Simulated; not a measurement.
One stationary structure of Be. Space group P6₃/mmc (No. 194), hcp (Mg type). Computed with PBEsol (plane waves to 420 eV, PAW, scalar-relativistic).

```cif
data_Be2
_chemical_formula_sum 'Be2'
_space_group_name_H-M_alt 'P63/mmc'
_space_group_IT_number 194
_space_group_name_Hall '-P 6c 2c'
_cell_length_a 2.25677
_cell_length_b 2.25677
_cell_length_c 3.55294
_cell_angle_alpha 90.000
_cell_angle_beta 90.000
_cell_angle_gamma 120.000
loop_
_atom_site_label
_atom_site_type_symbol
_atom_site_symmetry_multiplicity
_atom_site_Wyckoff_symbol
_atom_site_fract_x
_atom_site_fract_y
_atom_site_fract_z
_atom_site_occupancy
Be1 Be 2 c 0.33333 0.66667 0.25000 1
```

| Item | Result |
|---|---|
| Volume per atom | 7.84 Å³ |
| Band gap | no gap (metallic) |
| Density of states at the Fermi level | about 0.038 states/eV/atom (0.05 eV Fermi–Dirac broadening, 23×23×13 k-mesh) |
| Shortest distances | Be–Be 2.20 Å |
| k-mesh | 23×23×13 |

No spin polarisation in the result.

The run could not lose the symmetry of its start.

It was reached from a disturbed copy of a Im-3m (No. 229) cell (bcc (W type)), against which it lies -0.10 eV/atom.
